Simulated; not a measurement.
SnO2 (anatase, I4_1/amd) at seven volumes, plane-wave PAW r²SCAN, shape and atoms relaxed at each. One row is withheld.

```
V (Å³/atom)  P (GPa)  gap on the k-mesh (eV)
-----------  -------  ----------------------
12.375             ?                       ?
12.783         11.41                    2.89
13.191          5.31                    2.61
13.599          0.01                    2.33
14.007         -4.56                    2.07
14.415         -8.44                    1.81
14.823        -11.69                    1.58
```

**Question.** Fit the shown pressures and predict the withheld one.

**Answer.** Third-order Birch–Murnaghan: P = (3/2)B₀(x^(7/2) − x^(5/2))[1 + (3/4)(B′ − 4)(x − 1)] with x = (V₀/V)^(2/3). Least squares on the six rows gives V₀ = 13.598 Å³/atom, B₀ = 162.6 GPa, B′ = 4.16. At V = 12.375, x = 1.0648 and P = 18.65 GPa. The run itself gave 18.12 GPa.

**Question.** Do the same for the gap.

**Answer.** A parabola in y = ln(V/V₀) gives E_g = 2.33 + (-8.9)y + (2)y² eV; at y = -0.0942 that is 3.19 eV. The run gave 3.16 eV.

The workflow started from a Materials Project entry (that database holds measured and hypothetical structures alike); the Crystallography Open Database copy checked does not list it. It is not the phase usual at ambient conditions (space group No. 136). The r²SCAN relaxation kept the symmetry of its start; whether a distortion lowers the energy is not shown. Spin–orbit coupling is left out wherever it is not named.

Potentials: the later of the program's two PAW sets.
